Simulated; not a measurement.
Input:

Input:
```yaml
crystal:
  lattice:
    - [5.5955989207, 0.0, 0.0]
    - [0.0, 5.5955989207, 0.0]
    - [0.0, 0.0, 5.5955989207]
  atoms:
    - { symbol: N, position: [0.056744088, 0.056744088, 0.056744088] }
    - { symbol: N, position: [0.443255912, 0.943255912, 0.556744088] }
    - { symbol: N, position: [0.556744088, 0.443255912, 0.943255912] }
    - { symbol: N, position: [0.943255912, 0.556744088, 0.443255912] }
    - { symbol: N, position: [0.9439779348, 0.9439779348, 0.9439779348] }
    - { symbol: N, position: [0.5560220652, 0.0560220652, 0.4439779348] }
    - { symbol: N, position: [0.4439779348, 0.5560220652, 0.0560220652] }
    - { symbol: N, position: [0.0560220652, 0.4439779348, 0.5560220652] }
kpoints:
  mp_grid: { grid: [5, 5, 5] }
hamiltonian:
  xc: r2scan
  dispersion: d4
  pseudopotentials: { kind: paw }
scf:
  occupations: { method: gaussian, width: 0.01 }
relax:
  f_tol: 0.01
  max_steps: 60
  cell: { stress_tol: 0.008 }
output: { eigenvalues: true }
```

Output (shortened):

```
Pseudopotential: N, paw, valence charge 5
Functional definition: r2SCAN
Crystal: 8 atoms, lattice volume = 175.202 Å³
Basis set: ecut = 500 eV, 4457 PW (Γ), exchange–correlation on 180×180×180 points (64 copies of the dense FFT grid, shifted against one another)
Bands: 28, of which v1, the nominal top of the filled ones, is band 20 counted from 1 (19 counted from 0)
Symmetry: 12 space group operations
Space group: P213 (ITA 198), of the structure as read, at distance tolerance 5.6e-5 Å
k-points: 11 of 125 (time reversal used)
SCF iter   1: F=—  HF=-3078.750312 eV  |F-HF|=—  |Δ(HF+E_count)|=         —  Δρ=7.69e-3  dr2=5.11e-2  dr2_τ=1.79e0  ethr=1.77e-3  ⟨swp⟩=6.2  Hψ=1404  notcnv=0
preconditioner: auto → Resta (q_TF=auto, 2.133 Å⁻¹)
SCF iter   2: F=—  HF=-3078.814892 eV  |F-HF|=—  |Δ(HF+E_count)|=   6.46e-2  Δρ=3.85e-3  dr2=9.99e-3  dr2_τ=1.44e-3  ethr=1.28e-4  ⟨swp⟩=2.4  Hψ=679  notcnv=0  defer=23
SCF iter   3: F=—  HF=-3078.812984 eV  |F-HF|=—  |Δ(HF+E_count)|=   1.91e-3  Δρ=6.30e-4  dr2=3.20e-4  dr2_τ=1.18e-4  ethr=2.50e-5  ⟨swp⟩=2.0  Hψ=526  notcnv=0  defer=23
SCF iter   4: F=—  HF=-3078.813429 eV  |F-HF|=—  |Δ(HF+E_count)|=   4.45e-4  Δρ=2.13e-4  dr2=3.64e-5  dr2_τ=7.98e-6  ethr=8.01e-7  ⟨swp⟩=2.0  Hψ=562  notcnv=0  defer=23
SCF iter   5: F=—  HF=-3078.813441 eV  |F-HF|=—  |Δ(HF+E_count)|=   1.26e-5  Δρ=6.05e-5  dr2=4.94e-6  dr2_τ=4.92e-7  ethr=9.10e-8  ⟨swp⟩=2.0  Hψ=472  notcnv=0  defer=23
SCF iter   6: F=—  HF=-3078.813446 eV  |F-HF|=—  |Δ(HF+E_count)|=   5.07e-6  Δρ=3.55e-5  dr2=2.16e-6  dr2_τ=3.05e-7  ethr=1.24e-8  ⟨swp⟩=2.0  Hψ=505  notcnv=0  defer=23
SCF iter   7: F=-3078.813447 eV  HF=-3078.813447 eV  |F-HF|=4.74e-8  |Δ(HF+E_count)|=   7.96e-7  Δρ=7.38e-6  dr2=9.22e-8  dr2_τ=4.19e-9  ethr=2.50e-10  ⟨swp⟩=7.5  Hψ=1523  notcnv=0
SCF 1 converged in 7 iterations: F = -3078.813447 eV  dr2 = 9.22e-8
relax step   1: F+E_penalty+E_count = -3078.81344706 eV  Δ(F+E_penalty+E_count) = +0.000e0 eV  max|allowed force component| = 6.581e-3 eV/Å  Δτ_max = 0.0000 Å  P = -0.011 GPa  Ω = 175.202 Å³  (7 SCF iters, dr2 threshold 1.00e-7 eV, accepted)
Crystal: 8 atoms, lattice volume = 175.261 Å³
iter 1 solved again at ethr=7.31e-6 eV; its pass at ethr=3.10e-3 eV (dr2=2.93e-3 eV) is discarded
SCF iter   1: F=—  HF=-3078.813790 eV  |F-HF|=—  |Δ(HF+E_count)|=         —  Δρ=2.33e-3  dr2=2.10e-3  dr2_τ=3.94e-3  ethr=7.31e-6  ⟨swp⟩=2.2  Hψ=1429  notcnv=0
preconditioner: auto → Resta (q_TF=auto, 2.133 Å⁻¹)
SCF iter   2: F=—  HF=-3078.813378 eV  |F-HF|=—  |Δ(HF+E_count)|=   4.12e-4  Δρ=1.21e-3  dr2=5.73e-4  dr2_τ=1.63e-4  ethr=5.26e-6  ⟨swp⟩=3.0  Hψ=616  notcnv=0
SCF iter   3: F=—  HF=-3078.813479 eV  |F-HF|=—  |Δ(HF+E_count)|=   1.01e-4  Δρ=5.55e-4  dr2=1.68e-4  dr2_τ=2.03e-5  ethr=1.43e-6  ⟨swp⟩=2.7  Hψ=484  notcnv=0
SCF iter   4: F=—  HF=-3078.813491 eV  |F-HF|=—  |Δ(HF+E_count)|=   1.16e-5  Δρ=3.51e-5  dr2=8.46e-7  dr2_τ=9.03e-8  ethr=4.20e-7  ⟨swp⟩=2.0  Hψ=352  notcnv=0
SCF iter   5: F=—  HF=-3078.813430 eV  |F-HF|=—  |Δ(HF+E_count)|=   6.04e-5  Δρ=1.24e-5  dr2=1.22e-7  dr2_τ=2.08e-8  ethr=2.12e-9  ⟨swp⟩=2.0  Hψ=484  notcnv=0
SCF iter   6: F=—  HF=-3078.813430 eV  |F-HF|=—  |Δ(HF+E_count)|=   8.02e-8  Δρ=2.68e-6  dr2=8.46e-9  dr2_τ=6.00e-10  ethr=3.04e-10  ⟨swp⟩=2.1  Hψ=529  notcnv=0
SCF iter   7: F=—  HF=-3078.813430 eV  |F-HF|=—  |Δ(HF+E_count)|=   1.05e-8  Δρ=4.99e-7  dr2=4.04e-10  dr2_τ=4.53e-11  ethr=2.12e-11  ⟨swp⟩=2.0  Hψ=484  notcnv=0
SCF iter   8: F=-3078.813430 eV  HF=-3078.813430 eV  |F-HF|=2.00e-11  |Δ(HF+E_count)|=  2.64e-10  Δρ=1.50e-7  dr2=1.01e-11  dr2_τ=1.54e-12  ethr=1.00e-12  ⟨swp⟩=4.0  Hψ=1007  notcnv=0
SCF 2 converged in 8 iterations: F = -3078.813430 eV  dr2 = 1.01e-11
relax step   2: F+E_penalty+E_count = -3078.81343028 eV  Δ(F+E_penalty+E_count) = +1.677e-5 eV  max|allowed force component| = 1.021e-3 eV/Å  Δτ_max = 0.0057 Å  P = +0.004 GPa  Ω = 175.261 Å³  energy of the carried Pulay correction = -2.391e-5 eV  (8 SCF …
Crystal: 8 atoms, lattice volume = 175.261 Å³
iter 1 solved again at ethr=1.02e-7 eV; its pass at ethr=3.10e-3 eV (dr2=4.06e-5 eV) is discarded
SCF iter   1: F=—  HF=-3078.813490 eV  |F-HF|=—  |Δ(HF+E_count)|=         —  Δρ=7.17e-7  dr2=2.77e-10  dr2_τ=1.94e-10  ethr=1.02e-7  ⟨swp⟩=3.0  Hψ=2334  notcnv=0
preconditioner: auto → Resta (q_TF=auto, 2.133 Å⁻¹)
SCF iter   2: F=—  HF=-3078.813430 eV  |F-HF|=—  |Δ(HF+E_count)|=   5.93e-5  Δρ=3.75e-7  dr2=9.20e-11  dr2_τ=1.62e-10  ethr=1.00e-12  ⟨swp⟩=4.2  Hψ=792  notcnv=0
SCF iter   3: F=—  HF=-3078.813430 eV  |F-HF|=—  |Δ(HF+E_count)|=  7.28e-12  Δρ=2.41e-7  dr2=3.28e-11  dr2_τ=2.24e-11  ethr=1.00e-12  ⟨swp⟩=1.0  Hψ=308  notcnv=0
SCF iter   4: F=—  HF=-3078.813430 eV  |F-HF|=—  |Δ(HF+E_count)|=    0.00e0  Δρ=1.48e-7  dr2=1.34e-11  dr2_τ=7.74e-12  ethr=1.00e-12  ⟨swp⟩=1.0  Hψ=308  notcnv=0
SCF iter   5: F=-3078.813430 eV  HF=-3078.813430 eV  |F-HF|=4.55e-13  |Δ(HF+E_count)|=  2.27e-12  Δρ=3.23e-8  dr2=6.78e-13  dr2_τ=3.50e-13  ethr=1.00e-12  ⟨swp⟩=4.0  Hψ=1320  notcnv=0
SCF 3 converged in 5 iterations: F = -3078.813430 eV  dr2 = 6.78e-13
relax step   3: F+E_penalty+E_count = -3078.81343028 eV  Δ(F+E_penalty+E_count) = -3.638e-12 eV  max|allowed force component| = 1.020e-3 eV/Å  Δτ_max = 0.0000 Å  P = +0.004 GPa  Ω = 175.261 Å³  stress off target by 4.46e-3 GPa  SCF on the basis re-selected at …
basis re-selected at this cell: Δ(F+E_penalty+E_count) = -3.638e-12 eV, ΔP = +0.000 GPa vs the last step
the relaxation is at rest under the 12 symmetry operations that the run kept from its start: a minimum is not shown …
SCF converged after 5 iterations
Stability not checked: this state was not tested for a lower state beside it, because too few of the mixer's solves of this state at the end of the SCF gave a …
Free energy (F): -3078.813430 eV
Harris-Foulkes:  -3078.813430 eV  (|F-HF|=4.55e-13)
Internal energy: -3078.813430 eV  (E = F + TS)
E sigma→0 (E₀):  -3078.813430 eV
Fermi energy:    -1.966486 eV
--- Per-component energies (eV) ---
  E_band       = -449.739162
  E_kinetic    = 1005.921983
  E_local      = -2957.269949  (includes V_loc(G=0)·N_el)
  E_nonlocal   = 380.883262
  E_hartree    = 943.435411
  E_xc         = -454.828068
  E_vxc        = -653.772352  (∫ρ·V_xc dr)
  E_paw        = -1031.949363  (= ΣΔE_a)
  E_vpaw       = -158.040560  (= ΣTr[D̂ρ^β])
  E_aug_tail   = 0.000159  (compensation charges beyond the density's cutoff)
  E_vtau       = 45.667459  (kinetic-family band-sum trace: ∫τ·v_τ [+ j·A + Jᵃ·Aᵃ] dr)
  E_ewald      = -964.571462
  E_disp       = -0.198887  (pairwise vdW)
  E_core_change = -0.236517  (= ΣΔE_core)
  E_smearing   =  0.000000  (= −TS)
  E_closure    =  0.000000  (closes the sum)
  Σ components = -3078.813430   (vs F -3078.813430, Δ=0.00e0)
  [band-id]    e_kinetic+e_local+e_nonlocal+2·e_hartree+e_vxc+e_vpaw+e_augmentation_tail+e_vtau = -449.739175   (vs E_band -449.739162, Δ=-1.32e-5)
--- Forces (eV/Å), atoms counted from 1 ---
  atom   1  N      0.00102042     0.00102042     0.00102042
  atom   2  N     -0.00102042    -0.00102042     0.00102042
  atom   3  N      0.00102042    -0.00102042    -0.00102042
  atom   4  N     -0.00102042     0.00102042    -0.00102042
  atom   5  N     -0.00067654    -0.00067654    -0.00067654
  atom   6  N      0.00067654     0.00067654    -0.00067654
  atom   7  N     -0.00067654     0.00067654     0.00067654
  atom   8  N      0.00067654    -0.00067654     0.00067654
  max |Σ_I F_I| component: 4.34e-19 eV/Å
--- Stress (GPa, compression-positive) ---
        0.004460       0.000000       0.000000
        0.000000       0.004460       0.000000
        0.000000       0.000000       0.004460
  P = ⅓ Tr σ = 0.0045 GPa (0.045 kbar)
--- Band table (eV; the first three rows and the last of 11) ---
  k-point 0: bands = ["-25.2356", "-25.1741", "-25.1741", "-25.1741", "-9.8273", "-9.8273", "-9.8273", "-9.6565", "-7.6747", "-7.6747", "-7.6747", "-7.4727", "-7.4727", "-7.2920", "-7.2920", "-7.2920", "-6.9304", "-6.0545", "-6.0545", "-6.0545", "2.0975", …
  k-point 1: bands = ["-25.2297", "-25.1799", "-25.1741", "-25.1741", "-9.8236", "-9.8225", "-9.8104", "-9.6722", "-7.6943", "-7.6704", "-7.6644", "-7.5007", "-7.4606", "-7.4147", "-7.3215", "-7.3137", "-6.7332", "-6.0929", "-6.0456", "-6.0451", "2.1761", …
  k-point 2: bands = ["-25.2143", "-25.1953", "-25.1740", "-25.1740", "-9.8165", "-9.8155", "-9.7667", "-9.7140", "-7.7212", "-7.7010", "-7.6281", "-7.5655", "-7.4614", "-7.4232", "-7.3941", "-7.3667", "-6.4442", "-6.2197", "-6.0310", "-6.0305", "2.3361", …
  k-point 10: bands = ["-25.1936", "-25.1877", "-25.1877", "-25.1876", "-9.8184", "-9.8179", "-9.8134", "-9.8021", "-7.7085", "-7.6623", "-7.6595", "-7.6591", "-7.3293", "-7.3291", "-7.2941", "-7.2939", "-6.2890", "-6.2245", "-6.2240", "-6.2150", "2.6996", …
--- Relaxed structure (2 steps of the walk, 2 accepted, 1 SCFs on fresh bases) ---
  F+E_penalty+E_count = -3078.81343028 eV   max|allowed force component| = 1.020e-3 eV/Å   (the final SCF, on the basis selected at the relaxed cell)
  cell:  # Å, volume = 175.2607 Å³
    - [5.59622038914294, 0.0, 0.0]
    - [0.0, 5.59622038914294, 0.0]
    - [0.0, 0.0, 5.59622038914294]
  atoms:
    - { symbol: N, position: [0.05615785730291001, 0.05615785730291001, 0.05615785730291001] }
    - { symbol: N, position: [0.44384214269709, 0.94384214269709, 0.5561578573029099] }
    - { symbol: N, position: [0.5561578573029099, 0.44384214269709, 0.94384214269709] }
    - { symbol: N, position: [0.94384214269709, 0.5561578573029099, 0.44384214269709] }
    - { symbol: N, position: [0.9434126341368717, 0.9434126341368717, 0.9434126341368717] }
    - { symbol: N, position: [0.5565873658631283, 0.056587365863128306, 0.44341263413687165] }
    - { symbol: N, position: [0.44341263413687165, 0.5565873658631283, 0.056587365863128306] }
    - { symbol: N, position: [0.056587365863128306, 0.44341263413687165, 0.5565873658631283] }
```

Cost: about 40 core-seconds (a rough figure) on shared cores.

Space group Pa-3 (α-N2). Symmetry was held in the r²SCAN+D4 relaxation. The substance is a gas or liquid at ambient conditions; this is its low-temperature solid. Point labels and valley counts follow the cell and symmetry of the run, lower than the named group.

Potentials: the later of the program's two PAW sets.

The program is a plane-wave DFT code.
